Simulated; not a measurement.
One crystal and one scan (energy against volume) at two levels, PBE-D3(BJ) (plane waves to 420 eV, PAW, scalar-relativistic) and r2SCAN+rVV10 (plane waves to 500 eV, PAW, scalar-relativistic), each from its own relaxed cell and on its own mesh.

The crystal is GaS (beta-GaS type, space group P6_3/mmc); the cell is scaled evenly about its relaxed volume V₀.

The energy includes the smearing's −TS. GaS was relaxed with its symmetry unable to fall. With the shape held, the modulus is that of even scaling; a crystal free to change shape is softer. Both scans cover V/V₀ from 0.940 to 1.060.

```csv
quantity,run 1,run 2
Lattice constant a (Å),3.591,3.580
Lattice constant c (Å),15.45,15.56
Relaxed volume (Å³/atom),21.56,21.59
Pressure at the smallest volume (GPa),2.86,3.13
Energy cost of the largest compression (meV/atom),10.8,11.9
Energy cost of the largest expansion (meV/atom),8.6,9.4
Bulk modulus at fixed cell shape B₀ (third-order Birch-Murnaghan fit) (GPa),39.6,43.3
Pressure for 5 % compression (fit) (GPa),2.3,2.5
```

Problem. Which run is which level?

Solution. Run 1 is PBE-D3(BJ), run 2 is r2SCAN+rVV10. PBE-D3(BJ) gives the higher value for: lattice constant a. PBE-D3(BJ) gives the lower value for: lattice constant c; pressure at the smallest volume; energy cost of the largest compression; energy cost of the largest expansion; bulk modulus at fixed cell shape B₀. They agree on: relaxed volume (within 0.6 %). Neither level is exact: the differences show how much the result hangs on the functional.

(A scan under strain: stresses follow from slopes of the energy per volume, elastic moduli from its curvatures.)
